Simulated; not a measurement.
CuI:
```yaml
crystal:
  lattice:
    - [4.18701, 0.00000, 0.00000]
    - [-2.09351, 3.62606, 0.00000]
    - [0.00000, 0.00000, 6.89761]
  atoms:
    - { symbol: Cu, position: [0.66667, 0.33333, 0.87373] }
    - { symbol: Cu, position: [0.33333, 0.66667, 0.37373] }
    - { symbol: I, position: [0.66667, 0.33333, 0.50127] }
    - { symbol: I, position: [0.33333, 0.66667, 0.00127] }
```

x, y and z are the axes in which the lattice vectors are written.

### Question
Give the high-frequency dielectric tensor and the Born effective charge tensors of the independent atoms from DFPT, the unnamed program at the PBEsol level (PAW).

### Answer

ε∞:
```
6.50  0.00  0.00
0.00  6.50  0.00
0.00  0.00  6.66
```
Z* of atom 1 (Cu), rows: field, columns: displacement, in e:
```
0.93  0.00  0.00
0.00  0.93  0.00
0.00  0.00  0.99
```
Z* of atom 3 (I), rows: field, columns: displacement, in e:
```
-0.93   0.00   0.00
 0.00  -0.93   0.00
 0.00   0.00  -0.99
```

Space group P6_3mc (wurtzite). The workflow started from a Materials Project entry (that database holds measured and hypothetical structures alike); the Crystallography Open Database files this formula in space group No. 186, but the cells were not matched. It is not the phase usual at ambient conditions (space group No. 216). The PBEsol relaxation kept the symmetry of its start; whether a distortion lowers the energy is not shown. The run is not spin-polarised. Scalar-relativistic: spin–orbit coupling is off unless named, which matters more the heavier the elements.

Potentials: the later of the program's two PAW sets.
